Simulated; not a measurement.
Data:

MgS:
```cif
data_Mg4S4
_chemical_formula_sum 'Mg4 S4'
_space_group_name_H-M_alt 'Fm-3m'
_space_group_IT_number 225
_space_group_name_Hall '-F 4 2 3'
_cell_length_a 5.18146
_cell_length_b 5.18146
_cell_length_c 5.18146
_cell_angle_alpha 90.000
_cell_angle_beta 90.000
_cell_angle_gamma 90.000
loop_
_atom_site_label
_atom_site_type_symbol
_atom_site_symmetry_multiplicity
_atom_site_Wyckoff_symbol
_atom_site_fract_x
_atom_site_fract_y
_atom_site_fract_z
_atom_site_occupancy
Mg1 Mg 4 a 0.00000 0.00000 0.00000 1
S1 S 4 b 0.50000 0.50000 0.50000 1
```
(The calculation used a cell of 2 atoms; values per cell refer to that cell.)

This is the PBEsol-relaxed structure.

Task: All from PBEsol in a plane-wave PAW code, unless another level is named. Predict the hole effective mass, band 2 of 3 at the edge.

Result: 0.92 along [100], 0.92 along [110], 2.3 along [111] (mₑ).

Task: And the hole effective mass, band 3 of 3 at the edge?

Result: 0.25 along [100], 0.20 along [110], 0.19 along [111] (mₑ).

Task: And the electron effective mass?

Result: 0.29, 0.29, 0.53 mₑ (principal values).

Task: What about the conduction-band minimum?

Result: at X (3 equivalent valleys).

The PBEsol relaxation kept the symmetry of its start; phonons on a q-mesh show no instability.

Potentials: the earlier of the program's two PAW sets. The files were generated under PBE; for other functionals the program regenerates the frozen cores, and for LDA and PBEsol the local potential too.

Edges and masses are those of Kohn–Sham bands, whose gap is no quasiparticle gap.
